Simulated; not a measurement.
CeBPd3:
```
CELL_PARAMETERS angstrom
      4.31066     0.00000     0.00000
      0.00000     4.31066     0.00000
      0.00000     0.00000     4.31066
ATOMIC_POSITIONS crystal
  Ce 0.00000 0.00000 0.00000
  Pd 0.00000 0.50000 0.50000
  Pd 0.50000 0.00000 0.50000
  Pd 0.50000 0.50000 0.00000
  B  0.50000 0.50000 0.50000
```
Starting moments (μB, in the order of the atoms Ce Pd Pd Pd B): 0.7 0.0 0.0 0.0 0.0.

Relaxed with PBEsol. Special points in fractions of this cell's reciprocal vectors: Γ (0.000, 0.000, 0.000); X (0.000, 0.500, 0.000); M (0.500, 0.500, 0.000); R (0.500, 0.500, 0.500).

Q: List the band energies nearest the Fermi level at these points for PBEsol (plane waves, PAW).

A: In eV from the Fermi level; about four levels below and three above (degenerate sets whole), none deeper than 8.9 eV; points with the same levels are listed once.

```
k                                  below                above
---  -----------------------------------  -------------------
Γ ↑  -1.54 -1.54 -1.54 -0.05 -0.05 -0.05  0.27 0.39 0.39 0.39
X ↑        -2.95 -2.95 -2.77 -2.60 -1.78       0.03 0.12 0.12
M ↑              -2.79 -1.67 -0.50 -0.50       0.28 0.28 0.32
R ↑        -3.07 -3.07 -1.95 -1.95 -1.95       0.06 0.06 0.06
Γ ↓  -1.79 -1.79 -1.79 -1.53 -1.53 -1.53  0.52 0.52 0.52 0.52
X ↓        -2.94 -2.94 -2.76 -2.62 -1.79       0.14 0.14 0.56
M ↓              -2.80 -1.62 -0.40 -0.40       0.59 0.59 0.63
R ↓        -3.07 -3.07 -1.96 -1.96 -1.96       0.09 0.09 0.09
```

Space group Pm-3m (cubic perovskite). The workflow started from an entry of the Crystallography Open Database (COD). Whether it is the stable phase at ambient conditions was not checked. Symmetry was held in the PBEsol relaxation; its stability against distortions is not shown here. Magnetic state: ferromagnetic, the only order run, not a proven ground state. Caveat: open 4f shells can settle in a state that is not the lowest. No Hubbard U is applied. Scalar-relativistic: spin–orbit coupling is off unless named, which matters more the heavier the elements.

Potentials: the later of the program's two PAW sets.
